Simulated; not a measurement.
## Na on an Eu site in Eu2BBrN2

Computed with a plane-wave PAW code (scalar-relativistic, PAW set soft_2): PBE+U (Eu 6 eV), collinear spin, 420 eV cutoff, k-mesh 2×2×2.

The relaxed host crystal (Kohn–Sham gap 1.76 eV):

```
B Br Eu N
1.0
     2.04427    1.18026    8.99628
    -2.04427    1.18026    8.99628
     0.00000   -2.36052    8.99628
B Br Eu N
1 1 2 2
Direct
  0.50000 0.50000 0.50000
  0.00000 0.00000 0.00000
  0.24829 0.24829 0.24829
  0.75171 0.75171 0.75171
  0.44999 0.44999 0.44999
  0.55001 0.55001 0.55001
```

Supercell of 24 atoms, rows of the matrix [[2,0,-2],[2,-2,0],[1,-1,-1]] times the cell vectors; Na on an Eu site at (0.248, 0.248, 0.248) in fractions of the cell above. Atoms are relaxed at the host's cell, from a start shaken by 0.05 Å near the defect. The cell loses 1 of its 8 Eu, so this is a heavily doped crystal.

Distances from the Na atom (Å), by shell of the perfect crystal:

```csv
shell,perfect crystal,"relaxed, charge 0"
3 N,2.51,2.57
3 B,3.23,3.12
3 Br,3.29,3.48
```

| charge | moment of the cell (μB) | moment on Na (μB) | gap of the cell on the mesh (eV) | carriers |
| --- | --- | --- | --- | --- |
| 0 | 48.00 | 0.00 | 0.00 | in a band of the host or near its edge |

On this mesh the host's own supercell has a gap of 1.76 eV.

At charge 0 a carrier lies in a band of the host or at its edge (levels aligned by the semicore states), so it isn't shown to be bound to the defect (semilocal functionals spread carriers too far and can miss a bound one), and no level is taken from that state.

No formation energy is given, since the elements' reference energies were found without the U used here.

Caveats: bands were filled unevenly over the k points at some point of the run; open f or d shells may hold a state above the lowest; semilocal functionals make gaps too small, which shifts levels too; small supercell, so energies and levels can be off by tenths of an eV; one random start near the defect, so other minima are possible.

Run times: 4 of the runs behind this (inputs of 6 to 24 atoms) took 18 s to 2.6 min of wall time each, on 8 threads of Arm Neoverse V1. Of these: PBE+U single point (24 atoms), 21 s; PBE+U cell relaxation (6 atoms), 69 s; PBE+U relaxation (24 atoms), 2.6 min. Launch command: `dft run input.yaml --threads 8 --pin off --max-ram 14336MiB --backend cpu --events-out ev --progress --plain --runs-dir out`. Each time covers all that its run computed. The machines were shared, and the program was a development build.
